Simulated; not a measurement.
ZrSiO₄ in space group I4_1/amd (No. 141; Zr on 4a, Si on 4b, O on 16h) at seven volumes, plane-wave PAW PBEsol, shape and atoms relaxed at each. One row is withheld.

| V (Å³/atom) | P (GPa) | gap on the k-mesh (eV) |
|---|---|---|
| 9.920 | 25.77 | 5.23 |
| 10.247 | 15.68 | 5.06 |
| 10.574 | 7.16 | 4.88 |
| 10.901 | 0.01 | 4.71 |
| 11.228 | ? | ? |
| 11.555 | -10.77 | 4.39 |
| 11.882 | -14.60 | 4.23 |

Q: Fit the shown pressures and predict the withheld one.

A: Third-order Birch–Murnaghan: P = (3/2)B₀(x^(7/2) − x^(5/2))[1 + (3/4)(B′ − 4)(x − 1)] with x = (V₀/V)^(2/3). Least squares on the six rows gives V₀ = 10.904 Å³/atom, B₀ = 213.6 GPa, B′ = 5.18. At V = 11.228, x = 0.9807 and P = -5.80 GPa. The run itself gave -5.93 GPa.

Q: Do the same for the gap.

A: A parabola in y = ln(V/V₀) gives E_g = 4.71 + (-5.6)y + (0)y² eV; at y = 0.0293 that is 4.55 eV. The run gave 4.55 eV.

The cell was relaxed with PBEsol under the symmetry of its start. No spin polarisation was allowed. Scalar-relativistic: spin–orbit coupling is off unless named, which matters more the heavier the elements.

Potentials: the later of the program's two PAW sets.
